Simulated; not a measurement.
## A decomposition energy, worked out: In2GaP3

Computed with DFT PBE, scalar-relativistic, plane waves, PAW. Settings: cutoff 420 eV, Γ-centred meshes spaced at most about 0.3 Å⁻¹, and about 0.25 Å⁻¹ or finer for metals (2π included), Gaussian smearing. No spin polarisation.

Formation energies are uncorrected and refer to the elements' standard structures at the same level. The references include black phosphorus.

All energies are static (0 K, no zero-point motion). The reference form of P is held partly by dispersion forces, which this level lacks.

A trial structure of In2GaP3 (reached from: Zr2CuSb3 type (P-4m2); relaxed: space group P-4m2 (No. 115), a = 3.778 Å, c = 8.506 Å) has a formation energy of 0.216 eV/atom. At its composition the lowest mixture among the elements and 6 reference phases computed alike (others may be missing) consists of these:

```csv
phase,source,ΔE_f (eV/atom)
GaP (F-43m),Materials Project,-0.432
InP (F-43m),Materials Project,-0.245
```

Q: Write the balanced decomposition and find its energy per atom, per formula unit and per mole of formula units.

A: Balancing In, Ga and P gives In2GaP3 → GaP + 2 InP. The left side holds 6 atoms, and the products take 2/6 (GaP) and 4/6 (InP) of them. The mixture therefore lies at 2/6 × (-0.432) + 4/6 × (-0.245) = -0.307 eV/atom. The reaction energy is -0.307 − (0.216) = -0.523 eV/atom. Times 6 atoms that is -3.138 eV per In2GaP3, and times 96.485 it is -303 kJ per mole of In2GaP3. Decomposition is downhill, so the trial structure is unstable against this mixture.
